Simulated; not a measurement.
Zr2Si:
```cif
data_Si2Zr4
_chemical_formula_sum 'Zr4 Si2'
_space_group_name_H-M_alt 'P 1'
_space_group_IT_number 1
_cell_length_a 5.38490
_cell_length_b 5.38490
_cell_length_c 5.38490
_cell_angle_alpha 103.992
_cell_angle_beta 103.992
_cell_angle_gamma 121.093
loop_
_space_group_symop_operation_xyz
  'x, y, z'
loop_
_atom_site_label
_atom_site_type_symbol
_atom_site_fract_x
_atom_site_fract_y
_atom_site_fract_z
_atom_site_occupancy
Zr1 Zr 0.65757 0.15757 0.81515 1
Zr2 Zr 0.34243 0.84243 0.18485 1
Zr3 Zr 0.15757 0.34243 0.50000 1
Zr4 Zr 0.84243 0.65757 0.50000 1
Si1 Si 0.25000 0.25000 0.00000 1
Si2 Si 0.75000 0.75000 0.00000 1
```

Relaxed with r²SCAN.

Problem. Which orbitals make up the states near the Fermi level at the r²SCAN level (PAW)?

Solution. Within 0.5 eV of the Fermi level: Zr 4d 81 %, Si 3p 7 %, Zr 5s 6 %. Projections are on Löwdin-orthogonalised atomic valence shells; empty p or d shells of many metals are not among them.

Problem. Tabulate the density of states.

Solution. States/eV per cell of 6 atoms, in 0.25 eV bins, energy from the Fermi level.

```tsv
E (eV)	total	Zr 4d	Si 3p	Zr 5s
-7.85	0.71	0.14	0.16	0.05
-7.60	0.67	0.14	0.16	0.04
-7.35	0.65	0.14	0.15	0.03
-7.10	0.63	0.15	0.14	0.03
-6.85	0.62	0.16	0.14	0.02
-6.60	0.62	0.17	0.12	0.02
-6.35	0.70	0.22	0.11	0.02
-6.10	0.71	0.24	0.09	0.01
-5.85	0.56	0.18	0.06	0.01
-5.60	0.20	0.05	0.03	0.00
-5.35	0.04	0.01	0.01	0.00
-5.10	0.32	0.05	0.14	0.09
-4.85	0.82	0.13	0.37	0.23
-4.60	1.46	0.26	0.70	0.35
-4.35	2.35	0.47	1.16	0.54
-4.10	2.70	0.67	1.27	0.52
-3.85	3.11	0.95	1.39	0.55
-3.60	2.38	0.81	1.07	0.32
-3.35	2.78	0.99	1.26	0.35
-3.10	2.40	0.89	1.11	0.25
-2.85	3.09	1.17	1.45	0.28
-2.60	2.29	0.89	1.10	0.19
-2.35	3.47	1.59	1.49	0.23
-2.10	5.16	2.65	1.95	0.36
-1.85	4.35	2.06	1.71	0.33
-1.60	4.37	2.40	1.34	0.40
-1.35	6.83	4.95	1.17	0.43
-1.10	6.86	5.38	0.80	0.38
-0.85	9.42	7.57	0.86	0.48
-0.60	8.37	6.86	0.56	0.45
-0.35	5.07	3.99	0.42	0.38
-0.10	2.69	2.18	0.20	0.15
0.15	2.38	1.93	0.18	0.11
0.40	2.17	1.84	0.12	0.09
0.65	2.99	2.51	0.16	0.14
0.90	3.52	2.94	0.17	0.18
1.15	3.88	3.33	0.12	0.15
1.40	4.52	3.89	0.16	0.16
1.65	5.59	4.95	0.19	0.10
1.90	3.91	3.42	0.18	0.06
2.15	3.66	3.24	0.19	0.06
2.40	4.12	3.68	0.20	0.06
2.65	3.35	3.00	0.16	0.04
2.90	3.26	2.84	0.18	0.06
3.15	4.35	3.76	0.24	0.10
3.40	5.83	5.07	0.29	0.12
3.65	5.92	5.15	0.28	0.11
3.90	7.66	6.73	0.34	0.10
4.15	4.71	3.94	0.24	0.07
4.40	4.74	3.43	0.33	0.13
```

Space group I4/mcm. The first step of the workflow began from a Materials Project structure, measured or hypothetical; the Crystallography Open Database files this formula in space group No. 140, but the cells were not matched. Whether it is the stable phase at ambient conditions was not checked. The cell was relaxed with r²SCAN under the symmetry of its start; whether a distortion lowers the energy is not shown. No spin polarisation was allowed. Scalar-relativistic: spin–orbit coupling is off unless named, which matters more the heavier the elements.

Potentials: the earlier of the program's two PAW sets.
